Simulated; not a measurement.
Input:

Input:
```yaml
crystal:
  lattice:
    - [3.5682208514, 0.0, 0.0]
    - [-1.7841104257, 3.0901699036, 0.0]
    - [0.0, 0.0, 5.8016]
  atoms:
    - { symbol: Sc, position: [0.3333333333, 0.6666666667, 0.50716] }
    - { symbol: Sn, position: [0.6666666667, 0.3333333333, 0.99731] }
    - { symbol: C, position: [0.3333333333, 0.6666666667, 0.1086] }
    - { symbol: N, position: [0.6666666667, 0.3333333333, 0.63692] }
kpoints:
  mp_grid: { grid: [8, 8, 4] }
basis: { xc_grid: 2 }
hamiltonian:
  xc: pbe
  pseudopotentials: { paw: { folder: ./paw }, kind: paw }
scf:
  occupations: { method: gaussian, width: 0.05 }
relax:
  f_tol: 0.02
  max_steps: 150
  cell: {}
output: { eigenvalues: true }
```

Output (shortened):

```
Pseudopotential: Sc, paw, valence charge 11
Pseudopotential: Sn, paw, valence charge 14
Pseudopotential: C, paw, valence charge 4
Pseudopotential: N, paw, valence charge 5
Functional definition: PBE
Crystal: 4 atoms, lattice volume = 63.971 Å³
Basis set: ecut = 420 eV, 1237 PW (Γ), exchange–correlation on 48×48×80 points (8 copies of the dense FFT grid, shifted against one another)
Bands: 21, of which v1, the nominal top of the filled ones, is band 17 counted from 1 (16 counted from 0)
Symmetry: 6 space group operations
Space group: P3m1 (ITA 156), of the structure as read, at distance tolerance 4.0e-5 Å
k-points: 35 of 256 (time reversal used)
SCF 1 converged in 10 iterations: F = -8796.064286 eV  dr2 = 1.25e-8
relax step   1: F+E_penalty+E_count = -8796.06428644 eV  Δ(F+E_penalty+E_count) = +0.000e0 eV  max|allowed force component| = 2.108e0 eV/Å  Δτ_max = 0.0000 Å  P = -2.169 GPa  Ω = 63.971 Å³  (10 SCF iters, dr2 threshold 1.00e-7 eV, accepted)
Crystal: 4 atoms, lattice volume = 62.033 Å³
Basis set: ecut = 420 eV, 1183 PW (Γ), exchange–correlation on 48×48×80 points (8 copies of the dense FFT grid, shifted against one another)
SCF 2 converged in 8 iterations: F = -8796.270407 eV  dr2 = 3.46e-8
relax step   2: F+E_penalty+E_count = -8796.27040651 eV  Δ(F+E_penalty+E_count) = -2.061e-1 eV  max|allowed force component| = 5.816e-1 eV/Å  Δτ_max = 0.1445 Å  P = +0.287 GPa  Ω = 62.033 Å³  energy of the carried Pulay correction = +1.492e-3 eV  (8 SCF …
Crystal: 4 atoms, lattice volume = 62.184 Å³
SCF 3 converged in 6 iterations: F = -8796.286228 eV  dr2 = 1.89e-7
relax step   3: F+E_penalty+E_count = -8796.28622751 eV  Δ(F+E_penalty+E_count) = -1.582e-2 eV  max|allowed force component| = 2.377e-1 eV/Å  Δτ_max = 0.0239 Å  P = -0.300 GPa  Ω = 62.184 Å³  energy of the carried Pulay correction = +1.373e-3 eV  (6 SCF …
Crystal: 4 atoms, lattice volume = 62.106 Å³
SCF 4 converged in 6 iterations: F = -8796.292268 eV  dr2 = 1.31e-7
relax step   4: F+E_penalty+E_count = -8796.29226781 eV  Δ(F+E_penalty+E_count) = -6.040e-3 eV  max|allowed force component| = 4.852e-2 eV/Å  Δτ_max = 0.0175 Å  P = -0.224 GPa  Ω = 62.106 Å³  energy of the carried Pulay correction = +1.434e-3 eV  (6 SCF …
Crystal: 4 atoms, lattice volume = 61.941 Å³
SCF 5 converged in 5 iterations: F = -8796.292732 eV  dr2 = 1.52e-7
relax step   5: F+E_penalty+E_count = -8796.29273156 eV  Δ(F+E_penalty+E_count) = -4.638e-4 eV  max|allowed force component| = 1.110e-2 eV/Å  Δτ_max = 0.0048 Å  P = +0.045 GPa  Ω = 61.941 Å³  energy of the carried Pulay correction = +1.563e-3 eV  (5 SCF …
Crystal: 4 atoms, lattice volume = 61.958 Å³
SCF 6 converged in 6 iterations: F = -8796.292735 eV  dr2 = 1.09e-9
relax step   6: F+E_penalty+E_count = -8796.29273488 eV  Δ(F+E_penalty+E_count) = -3.321e-6 eV  max|allowed force component| = 7.408e-4 eV/Å  Δτ_max = 0.0015 Å  P = -0.009 GPa  Ω = 61.958 Å³  energy of the carried Pulay correction = +1.550e-3 eV  (6 SCF …
Crystal: 4 atoms, lattice volume = 61.958 Å³
Basis set: ecut = 420 eV, 1183 PW (Γ), exchange–correlation on 50×50×80 points (8 copies of the dense FFT grid, shifted against one another)
SCF 7 converged in 6 iterations: F = -8796.291981 eV  dr2 = 1.37e-11
relax step   7: F+E_penalty+E_count = -8796.29198136 eV  Δ(F+E_penalty+E_count) = +7.535e-4 eV  max|allowed force component| = 1.036e-3 eV/Å  Δτ_max = 0.0000 Å  P = -0.034 GPa  Ω = 61.958 Å³  stress off target by 7.55e-2 GPa  SCF on the basis re-selected at …
Crystal: 4 atoms, lattice volume = 61.932 Å³
SCF 8 converged in 5 iterations: F = -8796.292009 eV  dr2 = 3.12e-9
relax step   8: F+E_penalty+E_count = -8796.29200904 eV  Δ(F+E_penalty+E_count) = -2.768e-5 eV  max|allowed force component| = 4.490e-4 eV/Å  Δτ_max = 0.0005 Å  P = +0.002 GPa  Ω = 61.932 Å³  energy of the carried Pulay correction = +1.927e-5 eV  (5 SCF …
Crystal: 4 atoms, lattice volume = 61.932 Å³
SCF 9 converged in 5 iterations: F = -8796.291998 eV  dr2 = 2.17e-11
relax step   9: F+E_penalty+E_count = -8796.29199759 eV  Δ(F+E_penalty+E_count) = +1.145e-5 eV  max|allowed force component| = 4.372e-4 eV/Å  Δτ_max = 0.0000 Å  P = +0.001 GPa  Ω = 61.932 Å³  stress off target by 3.62e-3 GPa  SCF on the basis re-selected at …
SCF converged after 5 iterations
Stability not checked: this state was not tested for a lower state beside it, because too few of the mixer's solves of this state at the end of the SCF gave a …
Free energy (F): -8796.291998 eV
Harris-Foulkes:  -8796.291998 eV  (|F-HF|=1.82e-12)
Internal energy: -8796.291998 eV  (E = F + TS)
E sigma→0 (E₀):  -8796.291998 eV
Fermi energy:    10.426431 eV
--- Per-component energies (eV) ---
  E_band       = -213.847804
  E_kinetic    = 588.637620
  E_local      = -2119.572111  (includes V_loc(G=0)·N_el)
  E_nonlocal   = 344.621901
  E_hartree    = 908.340579
  E_xc         = -318.074732
  E_vxc        = -319.112096  (∫ρ·V_xc dr)
  E_paw        = -5588.809616  (= ΣΔE_a)
  E_vpaw       = -525.105481  (= ΣTr[D̂ρ^β])
  E_aug_tail   = 0.001208  (compensation charges beyond the density's cutoff)
  E_ewald      = -2611.436847
  E_smearing   =  0.000000  (= −TS)
  E_closure    =  0.000000  (closes the sum)
  Σ components = -8796.291998   (vs F -8796.291998, Δ=0.00e0)
--- Forces (eV/Å), atoms counted from 1 ---
  atom   1  Sc     0.00000000     0.00000000     0.00043695
  atom   2  Sn     0.00000000     0.00000000    -0.00030100
  atom   3  C      0.00000000     0.00000000    -0.00029498
  atom   4  N      0.00000000     0.00000000     0.00015817
  max |Σ_I F_I| component: 8.56e-7 eV/Å
--- Stress (GPa, compression-positive) ---
        0.003621       0.000000       0.000000
        0.000000       0.003621       0.000000
        0.000000       0.000000      -0.003051
  P = ⅓ Tr σ = 0.0014 GPa (0.014 kbar)
--- Band table (eV; the first three rows and the last of 35) ---
  k-point 0: bands = ["-38.6417", "-17.3509", "-17.2198", "-17.2198", "-11.1138", "-11.0159", "-11.0159", "-10.9190", "-10.9190", "-3.9199", "-1.6018", "4.7889", "7.2654", "7.2654", "9.3172", "9.5232", "9.5232", "11.3287", "13.2317", "13.2317", "13.5748"]
  k-point 1: bands = ["-38.6417", "-17.3522", "-17.2198", "-17.2198", "-11.1115", "-11.0160", "-11.0160", "-10.9190", "-10.9190", "-3.7995", "-1.8225", "5.0731", "7.2796", "7.2796", "8.6872", "9.4700", "9.4700", "11.7739", "13.4105", "13.4105", "14.0762"]
  k-point 2: bands = ["-38.6417", "-17.3535", "-17.2198", "-17.2198", "-11.1092", "-11.0160", "-11.0160", "-10.9190", "-10.9190", "-3.6519", "-2.0644", "5.4031", "7.2940", "7.2940", "8.1211", "9.4193", "9.4193", "12.3975", "13.6030", "13.6030", "13.7392"]
  k-point 34: bands = ["-38.6246", "-17.4002", "-17.3246", "-17.3131", "-11.0532", "-11.0158", "-10.9772", "-10.9357", "-10.8968", "-2.8713", "0.4601", "2.7640", "5.6076", "7.0643", "7.7402", "8.1561", "8.6930", "11.8090", "12.3849", "13.4241", "14.7134"]
--- Relaxed structure (7 steps of the walk, 7 accepted, 2 SCFs on fresh bases) ---
  F+E_penalty+E_count = -8796.29199759 eV   max|allowed force component| = 4.372e-4 eV/Å   (the final SCF, on the basis selected at the relaxed cell)
  cell:  # Å, volume = 61.9316 Å³
    - [3.5976427016432546, 0.0, -1.8023888222494053e-17]
    - [-1.7988213508216273, 3.1156499733627387, 9.011944111247028e-18]
    - [-2.930518997192388e-17, 0.0, 5.525168707654631]
  atoms:
    - { symbol: Sc, position: [0.3333333333333332, 0.6666666666666665, 0.5241511136701048] }
    - { symbol: Sn, position: [0.6666666666666666, 0.33333333333333326, 1.005162735736166] }
    - { symbol: C, position: [0.3333333333333332, 0.6666666666666665, 0.11305497536350594] }
    - { symbol: N, position: [0.6666666666666666, 0.33333333333333326, 0.6076211752302237] }
```

Cost: about 40 core-seconds (a rough figure) on shared cores.

The start of the workflow was typed in or built on a structure type; neither database checked (COD, Materials Project) lists it. Its standing as an ambient phase is unchecked. Symmetry was held in the PBE relaxation; whether a distortion lowers the energy is not shown. No spin polarisation was allowed. Scalar-relativistic: spin–orbit coupling is off unless named, which matters more the heavier the elements.

Potentials: the earlier of the program's two PAW sets.

The program is a plane-wave DFT code.
